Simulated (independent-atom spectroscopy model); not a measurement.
## X-ray reflectivity of GaAs / Ir / SnO₂ / Al₂O₃

Simulated: specular X-ray reflectivity by Parratt recursion with Névot-Croce roughness and Henke factors; no beam divergence or background; θ is the grazing angle of incidence, not 2θ. Photon energy 17479.3 eV; layers from the top.

```csv
layer,density (g/cm³),thickness (nm),roughness of its top (nm)
GaAs,5,5.21,0.89
Ir,21.09,10.9,0.26
SnO₂,6.73,45,0.42
Al₂O₃,3.95,substrate,0.9
```

(θ (°), log₁₀ R): (0.060, -0.02), (0.070, -0.02), (0.080, -0.03), (0.090, -0.03), (0.100, -0.04), (0.110, -0.04), (0.120, -0.05), (0.130, -0.06), (0.140, -0.06), (0.150, -0.07), (0.160, -0.08), (0.170, -0.09), (0.180, -0.11), (0.190, -0.12), (0.200, -0.14), (0.210, -0.16), (0.220, -0.19), (0.230, -0.23), (0.240, -0.26), (0.250, -0.31), (0.260, -0.38), (0.270, -0.45), (0.280, -0.55), (0.290, -0.70), (0.300, -0.87), (0.310, -1.13), (0.320, -1.52), (0.330, -1.77), (0.340, -1.80), (0.350, -1.62), (0.360, -1.41), (0.370, -1.37), (0.380, -1.36), (0.390, -1.35), (0.400, -1.42), (0.410, -1.57), (0.420, -1.71), (0.430, -1.89), (0.440, -2.23), (0.450, -2.55), (0.460, -2.70), (0.470, -2.75), (0.480, -2.49), (0.490, -2.30), (0.500, -2.24), (0.510, -2.18), (0.520, -2.13), (0.530, -2.15), (0.540, -2.23), (0.550, -2.28), (0.560, -2.36), (0.570, -2.51), (0.580, -2.70), (0.590, -2.88), (0.600, -3.12), (0.610, -3.55), (0.620, -3.87), (0.630, -3.74), (0.640, -3.52), (0.650, -3.22)

The reflectivity stays below one half from 0.25° on. Away from its ends the grid shows 3 minima deeper than 0.02 in log₁₀ R, and log₁₀ R is -3.2 at 0.65°. Above the critical angle this step would barely resolve the fastest fringes.
